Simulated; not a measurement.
Unnamed-code input:

Unnamed-code input:
```yaml
crystal:
  lattice:
    - [6.4139921643, 0.0, 0.0]
    - [0.0, 6.337998356, 0.0]
    - [-2.5000858708, 0.0, 5.9501305574]
  atoms:
    - { symbol: Sb, position: [0.1446400383, 0.3650022827, 0.3790422914] }
    - { symbol: Sb, position: [0.8553599617, 0.6349977173, 0.6209577086] }
    - { symbol: Sb, position: [0.8553599617, 0.8650022827, 0.1209577086] }
    - { symbol: Sb, position: [0.1446400383, 0.1349977173, 0.8790422914] }
    - { symbol: Os, position: [0.2868710447, 0.9947162653, 0.2999635848] }
    - { symbol: Os, position: [0.7131289553, 0.0052837347, 0.7000364152] }
    - { symbol: Os, position: [0.7131289553, 0.4947162653, 0.2000364152] }
    - { symbol: Os, position: [0.2868710447, 0.5052837347, 0.7999635848] }
    - { symbol: Se, position: [0.3498153526, 0.6331237338, 0.1825237156] }
    - { symbol: Se, position: [0.6501846474, 0.3668762662, 0.8174762844] }
    - { symbol: Se, position: [0.6501846474, 0.1331237338, 0.3174762844] }
    - { symbol: Se, position: [0.3498153526, 0.8668762662, 0.6825237156] }
kpoints:
  mp_grid: { grid: [5, 5, 5] }
  band_path:
    path:
      - [[0.0, 0.0, 0.0], [0.0, 0.5, 0.0], [0.0, 0.5, 0.5], [0.0, 0.0, 0.5], [0.0, 0.0, 0.0], [-0.5, 0.0, 0.5], [-0.5, 0.5, 0.5], [0.0, 0.5, 0.0], [-0.5, 0.5, 0.0], [-0.5, 0.0, 0.0], [0.0, 0.0, 0.0]]  # Γ-Z-D-B-Γ-A-E-Z-C_2-Y_2-Γ
      - [VBM, CBM]
    npoints: 11
hamiltonian:
  xc: r2scan
  pseudopotentials: { kind: paw }
scf:
  n_extra_bands: 24
  convergence: { dr2_threshold: 0.0000000001 }
  occupations: { method: fixed }
checkpoint: { write: static.run }
output:
  forces: true
  stress: true
  eigenvalues: true
  cutoff_correction: 700 eV
  dos:
    e_range: [-15.0, 12.0]
    de: 0.05
    nscf_kmesh: { grid: [7, 7, 7] }
    projected: { site_lists: { cell: [Os, Sb, Se] } }
```

Output (shortened):

```
Pseudopotentials: kind: paw
Pseudopotential: Sb, paw, valence charge 15
Pseudopotential: Os, paw, valence charge 16
Pseudopotential: Se, paw, valence charge 16
Functional definition: r2SCAN
Crystal: 12 atoms, lattice volume = 241.884 Å³
Basis set: ecut = 500 eV, 6139 PW (Γ), exchange–correlation on 192×192×192 points (64 copies of the dense FFT grid, shifted against one another)
Bands: 118, of which v1, the nominal top of the filled ones, is band 94 counted from 1 (93 counted from 0)
Symmetry: 4 space group operations
Space group: P21/c (ITA 14), of the structure as read, at distance tolerance 6.2e-5 Å
k-points: 39 of 125
PAW frozen core: Sb, regenerated for the run's functional
PAW frozen core: Os, regenerated for the run's functional
PAW frozen core: Se, regenerated for the run's functional
Initial wavefunctions: pseudopotential atomic-orbital guess
Eigensolver: davidson
Functional: x = r2scan, c = r2scan; τ floored in thin density (d = 2e-4 eV/Å³)
SCF iter   1: F=—  HF=-93502.235883 eV  |F-HF|=—  |Δ(HF+E_count)|=         —  Δρ=8.64e-3  dr2=2.01e-1  dr2_τ=2.35e-1  ethr=1.77e-3  ⟨swp⟩=5.0  Hψ=14138  notcnv=0  defer=852
all-band conjugate gradients solve this SCF's bands
preconditioner: auto → Resta (q_TF=auto, 2.616 Å⁻¹)
SCF iter   2: F=—  HF=-93502.409918 eV  |F-HF|=—  |Δ(HF+E_count)|=   1.74e-1  Δρ=4.51e-3  dr2=2.69e-2  dr2_τ=1.17e-2  ethr=1.07e-4  ⟨swp⟩=2.0  Hψ=6849  notcnv=0  defer=852
SCF iter   3: F=—  HF=-93502.416227 eV  |F-HF|=—  |Δ(HF+E_count)|=   6.31e-3  Δρ=2.52e-3  dr2=7.55e-3  dr2_τ=9.44e-4  ethr=1.43e-5  ⟨swp⟩=2.0  Hψ=5349  notcnv=0  defer=858
SCF iter   4: F=—  HF=-93502.419703 eV  |F-HF|=—  |Δ(HF+E_count)|=   3.48e-3  Δρ=4.26e-4  dr2=4.63e-4  dr2_τ=4.52e-5  ethr=4.01e-6  ⟨swp⟩=2.0  Hψ=5393  notcnv=0  defer=858
SCF iter   5: F=—  HF=-93502.419771 eV  |F-HF|=—  |Δ(HF+E_count)|=   6.78e-5  Δρ=1.56e-4  dr2=4.41e-5  dr2_τ=1.91e-6  ethr=2.47e-7  ⟨swp⟩=2.0  Hψ=7451  notcnv=0  defer=665
SCF iter   6: F=—  HF=-93502.419786 eV  |F-HF|=—  |Δ(HF+E_count)|=   1.43e-5  Δρ=4.01e-5  dr2=4.98e-6  dr2_τ=3.30e-7  ethr=2.35e-8  ⟨swp⟩=2.0  Hψ=7451  notcnv=0  defer=661
SCF iter   7: F=—  HF=-93502.419927 eV  |F-HF|=—  |Δ(HF+E_count)|=   1.41e-4  Δρ=1.04e-5  dr2=2.38e-7  dr2_τ=8.08e-9  ethr=2.65e-9  ⟨swp⟩=2.0  Hψ=5454  notcnv=0  defer=661
SCF iter   8: F=—  HF=-93502.419927 eV  |F-HF|=—  |Δ(HF+E_count)|=   1.43e-7  Δρ=2.74e-6  dr2=1.01e-8  dr2_τ=1.73e-9  ethr=1.27e-10  ⟨swp⟩=2.0  Hψ=5423  notcnv=0  defer=661
SCF iter  10: F=-93502.419927 eV  HF=-93502.419927 eV  |F-HF|=0.00e0  |Δ(HF+E_count)|=  3.06e-10  Δρ=9.93e-8  dr2=2.30e-11  dr2_τ=8.61e-13  ethr=1.00e-12  ⟨swp⟩=11.8  Hψ=24542  notcnv=0
SCF 1 converged in 10 iterations: F = -93502.419927 eV  dr2 = 2.30e-11
NSCF: frozen V_eff on 80 k-points
NSCF: frozen V_eff on 80 k-points
NSCF: frozen V_eff on 80 k-points
NSCF: frozen V_eff on 80 k-points
NSCF: frozen V_eff on 80 k-points
NSCF: frozen V_eff on 69 k-points
NSCF: frozen V_eff on 52 k-points
NSCF: frozen V_eff on 78 k-points
NSCF: frozen V_eff on 46 k-points
NSCF: frozen V_eff on 30 k-points
NSCF: frozen V_eff on 30 k-points
NSCF: frozen V_eff on 15 k-points
NSCF: frozen V_eff on 27 k-points
NSCF: frozen V_eff on 18 k-points
NSCF: frozen V_eff on 3 k-points
NSCF: frozen V_eff on 123 k-points
NSCF: frozen V_eff on 100 k-points
SCF converged after 10 iterations
Free energy (F): -93502.419927 eV
Harris-Foulkes:  -93502.419927 eV  (|F-HF|=0.00e0)
Internal energy: -93502.419927 eV  (E = F + TS)
E sigma→0 (E₀):  -93502.419927 eV
Estimated correction to a cutoff of 700 eV: -0.012049 eV
Fermi energy:    14.292255 eV
--- Per-component energies (eV) ---
  E_band       = -2646.474288
  E_kinetic    = 3571.294217
  E_local      = -19428.216194  (includes V_loc(G=0)·N_el)
  E_nonlocal   = -920.787076
  E_hartree    = 9099.755542
  E_xc         = -1917.772312
  E_vxc        = -2095.320774  (∫ρ·V_xc dr)
  E_paw        = -62280.625550  (= ΣΔE_a)
  E_vpaw       = -2094.613013  (= ΣTr[D̂ρ^β])
  E_aug_tail   = -0.001406  (compensation charges beyond the density's cutoff)
  E_vtau       = 121.658623  (kinetic-family band-sum trace: ∫τ·v_τ [+ j·A + Jᵃ·Aᵃ] dr)
  E_ewald      = -21619.492164
  E_core_change = -6.574984  (= ΣΔE_core)
  E_smearing   =  0.000000  (= −TS)
  E_closure    = 0.000000  (closes the sum)
  Σ components = -93502.419927   (vs F -93502.419927, Δ=0.00e0)
  [band-id]    e_kinetic+e_local+e_nonlocal+2·e_hartree+e_vxc+e_vpaw+e_augmentation_tail+e_vtau = -2646.474539   (vs E_band -2646.474288, Δ=-2.51e-4)
--- Forces (eV/Å), atoms counted from 1 ---
  atom   1  Sb     0.00001312     0.00003871     0.00007335
  atom   2  Sb    -0.00001312    -0.00003871    -0.00007335
  atom   3  Sb    -0.00001312     0.00003871    -0.00007335
  atom   4  Sb     0.00001312    -0.00003871     0.00007335
  atom   5  Os     0.00000229    -0.00018635    -0.00009189
  atom   6  Os    -0.00000229     0.00018635     0.00009189
  atom   7  Os    -0.00000229    -0.00018635     0.00009189
  atom   8  Os     0.00000229     0.00018635    -0.00009189
  atom   9  Se     0.00001891     0.00005208    -0.00001219
  atom  10  Se    -0.00001891    -0.00005208     0.00001219
  atom  11  Se    -0.00001891     0.00005208     0.00001219
  atom  12  Se     0.00001891    -0.00005208    -0.00001219
  max |Σ_I F_I| component: 0.00e0 eV/Å
--- Stress (GPa, compression-positive) ---
        0.000130       0.000000       0.000112
        0.000000      -0.000835       0.000000
        0.000112       0.000000       0.000078
  P = ⅓ Tr σ = -0.0002 GPa (-0.002 kbar)
  The stress holds the Pulay correction. Without it, at fixed plane waves, as pw.x and ABINIT print it: P = -0.0389 GPa
  The stress includes an estimate of the error left by incomplete SCF convergence (largest component 0.0000 GPa).
--- Band table (eV; the first three rows and the last of 39) ---
  k-point 0: bands = ["-72.9894", "-72.9893", "-72.9831", "-72.9831", "-35.0345", "-35.0343", "-35.0326", "-35.0313", "-35.0226", "-35.0221", "-35.0220", "-35.0219", "-35.0069", "-35.0066", "-35.0063", "-35.0061", "-34.9946", "-34.9942", "-34.9936", "-34.9933", "-34.9900", "-34.9890", "-34.9885", "-34.9878", "-31.9856", "-31.9841", "-31.9623", "-31.9594", "-31.9361", "-31.9350", "-31.8431", "-31.8415", "-31.7399", "-31.7350", "-31.7256", "-31.7254", "-15.2043", "-15.2013", "-15.1948", "-15.1920", "-15.1551", "-15.1530", "-15.1411", "-15.1357", "-15.1253", "-15.1244", "-15.1233", "-15.1142", "-15.0244", "-15.0189", "-15.0161", "-15.0046", "-15.0044", "-14.9980", "-14.9936", "-14.9862", "-1.1924", "-0.0409", "-0.0005", "0.1189", "4.2730", "4.8410", "5.0086", "5.4108", "7.1109", "8.1277", "8.1604", "8.3377", "8.7974", "9.0337", "9.1163", "9.3645", "9.7730", "9.8438", "9.8764", "10.2291", "10.4806", "11.3914", "11.3914", "11.4908", "11.5099", "11.9706", "12.2697", "12.2725", "12.6239", "12.6259", "12.7981", "13.1356", "13.1751", "13.2787", "13.5530", "13.7564", "13.8258", "13.9784", "15.5575", "15.9291", "16.4203", "16.6225", "16.7127", "16.9632", "17.1816", "17.2927", "18.0360", "19.1566", "19.4117", "19.6146", "19.8357", "19.9061", "20.2888", "20.4064", "20.5143", "21.3879", "21.8743", "22.2186", "22.2387", "23.1644", "23.3209", "23.4539"]
  k-point 1: bands = ["-72.9894", "-72.9893", "-72.9831", "-72.9831", "-35.0345", "-35.0344", "-35.0325", "-35.0314", "-35.0225", "-35.0221", "-35.0220", "-35.0219", "-35.0069", "-35.0067", "-35.0063", "-35.0061", "-34.9945", "-34.9941", "-34.9937", "-34.9934", "-34.9898", "-34.9889", "-34.9887", "-34.9879", "-31.9849", "-31.9836", "-31.9619", "-31.9596", "-31.9361", "-31.9352", "-31.8436", "-31.8424", "-31.7395", "-31.7355", "-31.7256", "-31.7254", "-15.2041", "-15.2005", "-15.1966", "-15.1930", "-15.1536", "-15.1515", "-15.1429", "-15.1374", "-15.1260", "-15.1245", "-15.1208", "-15.1145", "-15.0236", "-15.0179", "-15.0169", "-15.0077", "-15.0021", "-14.9982", "-14.9927", "-14.9868", "-1.0812", "-0.1150", "-0.0131", "0.1252", "4.2091", "4.6190", "4.9127", "5.3905", "7.3655", "8.1201", "8.2316", "8.6651", "8.7642", "8.9516", "9.0580", "9.2383", "9.6872", "9.7809", "10.2456", "10.4407", "10.4497", "11.1421", "11.2531", "11.5338", "11.9756", "12.0372", "12.1505", "12.3073", "12.4746", "12.6331", "12.8550", "13.1445", "13.2120", "13.2780", "13.4190", "13.6024", "13.7378", "13.9252", "15.6941", "15.8416", "16.5759", "16.6226", "16.7521", "17.0065", "17.0787", "17.4501", "17.7469", "18.7645", "19.1972", "19.5935", "19.6638", "19.8718", "20.2595", "20.4351", "21.0894", "21.5483", "22.0613", "22.2282", "22.3523", "22.4889", "23.0812", "23.6487"]
  k-point 2: bands = ["-72.9893", "-72.9893", "-72.9831", "-72.9831", "-35.0345", "-35.0344", "-35.0321", "-35.0317", "-35.0224", "-35.0223", "-35.0220", "-35.0219", "-35.0069", "-35.0068", "-35.0062", "-35.0061", "-34.9943", "-34.9940", "-34.9938", "-34.9935", "-34.9895", "-34.9890", "-34.9887", "-34.9883", "-31.9835", "-31.9830", "-31.9610", "-31.9601", "-31.9359", "-31.9355", "-31.8443", "-31.8439", "-31.7383", "-31.7368", "-31.7255", "-31.7254", "-15.2027", "-15.2000", "-15.1984", "-15.1956", "-15.1505", "-15.1470", "-15.1468", "-15.1416", "-15.1257", "-15.1250", "-15.1176", "-15.1155", "-15.0214", "-15.0188", "-15.0152", "-15.0115", "-15.0002", "-14.9989", "-14.9906", "-14.9884", "-0.7847", "-0.4130", "0.0521", "0.1094", "4.1281", "4.2219", "5.0432", "5.2023", "7.7304", "7.9650", "8.3990", "8.5129", "8.9008", "9.0126", "9.3338", "9.4136", "9.5563", "9.5880", "10.4756", "10.7019", "10.7274", "11.0362", "11.3912", "11.4100", "11.8462", "11.9585", "12.0784", "12.3226", "12.4566", "12.6453", "12.8855", "13.0291", "13.1360", "13.2753", "13.3321", "13.3480", "13.8568", "14.0336", "15.7850", "15.7968", "16.4923", "16.6075", "17.0539", "17.1143", "17.2818", "17.2949", "17.7912", "18.3454", "18.4522", "18.6977", "19.5648", "19.7983", "20.7803", "21.0314", "21.2380", "21.6662", "22.1716", "22.3659", "22.5002", "22.6283", "22.7836", "22.9875"]
  k-point 38: bands = ["-72.9893", "-72.9893", "-72.9831", "-72.9831", "-35.0345", "-35.0344", "-35.0321", "-35.0318", "-35.0224", "-35.0223", "-35.0219", "-35.0219", "-35.0068", "-35.0067", "-35.0062", "-35.0062", "-34.9944", "-34.9943", "-34.9935", "-34.9934", "-34.9895", "-34.9893", "-34.9884", "-34.9882", "-31.9844", "-31.9840", "-31.9611", "-31.9604", "-31.9358", "-31.9355", "-31.8432", "-31.8428", "-31.7381", "-31.7369", "-31.7255", "-31.7254", "-15.2030", "-15.2019", "-15.1958", "-15.1946", "-15.1535", "-15.1527", "-15.1410", "-15.1396", "-15.1246", "-15.1239", "-15.1191", "-15.1169", "-15.0216", "-15.0194", "-15.0131", "-15.0097", "-15.0023", "-15.0007", "-14.9900", "-14.9885", "-0.5955", "-0.3418", "0.0473", "0.1140", "3.5517", "3.8230", "4.9994", "5.2364", "7.6508", "7.8043", "8.1826", "8.2520", "8.8759", "8.9599", "9.5737", "9.8348", "10.0010", "10.2190", "10.3285", "10.6323", "11.1269", "11.2799", "11.5409", "11.6148", "12.0639", "12.1557", "12.3282", "12.3893", "12.5961", "12.7178", "12.7920", "12.9939", "13.1587", "13.2607", "13.3111", "13.5129", "13.9406", "14.0177", "15.7470", "15.9152", "16.2146", "16.4367", "16.6082", "16.9795", "17.3542", "17.5274", "17.8892", "18.2205", "18.6263", "18.7051", "18.8759", "19.0528", "20.0320", "20.3005", "20.9327", "21.1041", "21.7919", "22.0577", "22.1354", "22.2988", "22.6812", "23.3760"]
  band table: 118 of 118 bands, residual norms ≤ 1.0e-3 eV
```

Cost: about 19 core-minutes (a rough figure) on shared cores.

Space group P2_1/c. The workflow started from a Materials Project entry (that database holds measured and hypothetical structures alike); the Crystallography Open Database copy checked does not list it. Whether it is the stable phase at ambient conditions was not checked. The cell was relaxed with r²SCAN under the symmetry of its start; whether a distortion lowers the energy is not shown. No spin polarisation was allowed. Scalar-relativistic: spin–orbit coupling is off unless named, which matters more the heavier the elements.

Potentials: the later of the program's two PAW sets.

The unnamed code is a plane-wave DFT program.
